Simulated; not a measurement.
With DFT-r²SCAN with PAW potentials, La₂WN₄ in the tetragonal phase (I4/mmm; W on 2a, La on 4e, N on 4c, N on 4e) relaxes to a = 3.978 Å, c = 12.748 Å. W has 6 nearest neighbours from 1.99 Å (octahedral). Against the elements it lies at -1324 meV/atom, with no fitted shifts.

Electronic character: metallic (no gap). The magnetic state found is non-magnetic (starting moments vanished).

The bulk modulus is 2020 kbar. Bader charges are W +2.62, La +1.93, N -1.66 to -1.57 e.

The start of the workflow was typed in or built on a structure type; neither database checked (COD, Materials Project) lists it. Its standing as an ambient phase is unchecked. The cell was relaxed with r²SCAN under the symmetry of its start; its stability against distortions is not shown here. The workflow began spin-polarised and lost its moments. The cell computed holds one magnetic atom, so no antiferromagnetic order was within reach. The volume moved by -15 % from the start of the relaxation. The references are the lowest solids computed at this level, not always the standard phases (solids in place of the gases). Scalar-relativistic: spin–orbit coupling is off unless named, which matters more the heavier the elements.

Potentials: the earlier of the program's two PAW sets. The files were generated under PBE; for other functionals the program regenerates the frozen cores, and for LDA and PBEsol the local potential too.
